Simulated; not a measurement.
Input and command of a calculation (plane waves; scalar-relativistic PAW potentials unless the input names others):

```yaml
crystal:
  lattice:
    - [0.0, 5.7209421075, 5.7209421075]
    - [5.7209421075, 0.0, 5.7209421075]
    - [5.7209421075, 5.7209421075, 0.0]
  atoms:
    - { symbol: Cs, position: [0.75, 0.75, 0.75] }
    - { symbol: Cs, position: [0.25, 0.25, 0.25] }
    - { symbol: "Y", position: [0.0, 0.0, 0.0] }
    - { symbol: In, position: [0.5, 0.5, 0.5] }
    - { symbol: Cl, position: [0.7691441528, 0.2308558472, 0.2308558472] }
    - { symbol: Cl, position: [0.2308558472, 0.2308558472, 0.7691441528] }
    - { symbol: Cl, position: [0.2308558472, 0.7691441528, 0.7691441528] }
    - { symbol: Cl, position: [0.2308558472, 0.7691441528, 0.2308558472] }
    - { symbol: Cl, position: [0.7691441528, 0.2308558472, 0.7691441528] }
    - { symbol: Cl, position: [0.7691441528, 0.7691441528, 0.2308558472] }
basis:
  ecutwfc: 420
kpoints:
  mp_grid: { grid: [4, 4, 4] }
hamiltonian:
  xc: pbe
scf:
  occupations: { method: gaussian, width: 0.02 }
  max_iter: 50
output:
  forces: true
  eigenvalues: true
  stress: true
magnetization:
  spin_polarized: [1, 2]
```

```bash
dft run input.yaml --threads 2 --pin off --max-ram 5120MiB --backend cpu --events-out ev --progress --plain --runs-dir out
```

What will the program do with this input?

The program refuses it, because of a value of the wrong type (magnetization.spin_polarized: not typed → [1, 2]). Without that key it is accepted.

Abridged log:
```
Error: YAML parse error: error: line 31 column 19: expected string scalar
  --> <input>:31:19
   |
29 |   stress: true
30 | magnetization:
31 |   spin_polarized: [1, 2]
   |                   ^ expected string scalar
```